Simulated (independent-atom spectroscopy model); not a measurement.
Simulated for a thin foil from relativistic binary-encounter-Bethe cross sections with tabulated yields, Coster-Kronig feeding and branching; no absorption or detector response. Only a fixed set of main lines is modelled (Kα, Kβ; from Sc Lℓ, Lη, Lα, Lβ1-4,6,15, Lγ1-3; from Gd Mα and Mβ, which are rough), and Siegbahn partners within 80 eV are merged at their weighted mean. Lines under 0.5 % are left out. Conditions: 200 keV beam, spectrum up to 20 keV.

Question: Which composition gives this spectrum?

```csv
energy (keV),relative intensity
1.482,1.9
1.542,0.69
1.694,45.7
1.752,19.6
1.823,2.7
3.335,3.8
3.606,1.3
3.768,100.0
4.029,45.1
4.101,18.5
4.173,0.79
4.302,13.3
4.572,6.1
4.829,3.9
13.375,28.3
14.958,4.4
15.185,0.50
```

In this model the signal per atom, relative to the largest, is 1.00 for the peak at 1.694, 0.876 for the peak at 3.768.

A. Rb₂Te
B. RbTe
C. Rb₂Te₅
D. Rb₂Te₃

Answer: C. Assignments: 1.482 Rb Lℓ, 1.542 Rb Lη, 1.694 Rb Lα1,2, 1.752 Rb Lβ1, 1.823 Rb Lβ3,4, 3.335 Te Lℓ, 3.606 Te Lη, 3.768 Te Lα1,2, 4.029 Te Lβ1, 4.101 Te Lβ3,4, 4.173 Te Lβ6, 4.302 Te Lβ2,15, 4.572 Te Lγ1, 4.829 Te Lγ2,3, 13.375 Rb Kα1,2, 14.958 Rb Kβ1,3, 15.185 Rb Kβ2. Intensity over signal per atom gives Rb 45.7/1.00 ≈ 46, Te 100.0/0.876 ≈ 110, in the ratio 2 : 5.
